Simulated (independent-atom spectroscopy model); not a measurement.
**Electron backscattering and penetration of Er₂Mg₂Ru**

Material: Er₂Mg₂Ru, density 6.803 g/cm³ (from a DFT-relaxed cell). Monte Carlo simulation with 6000 electron tracks, free-atom Dirac elastic cross sections and the Joy-Luo stopping power; no straggling, secondaries or channelling.

Input settings:

```yaml
task: "sem"
elements: ["Er", "Mg", "Ru"]
counts: [2, 2, 1]
density: 6.803   # g/cm^3
beam_energy: [5, 7, 20]   # keV
tilt: 0   # deg
```

Beam tilt 0° from the normal.

```csv
beam (keV),backscatter coefficient,mean exit energy / beam energy,depth holding 99 % of tracks (nm),median deposition depth (nm),radius holding 90 % of exits (nm)
5,0.39,0.73,170,50,83
7,0.39,0.74,270,82,140
20,0.40,0.74,1500,420,730
```

Run: 1.1 s of CPU time on 1 thread of Intel(R) Xeon(R) Processor @ 2.60GHz (shared host), peak memory 0.87 GiB.
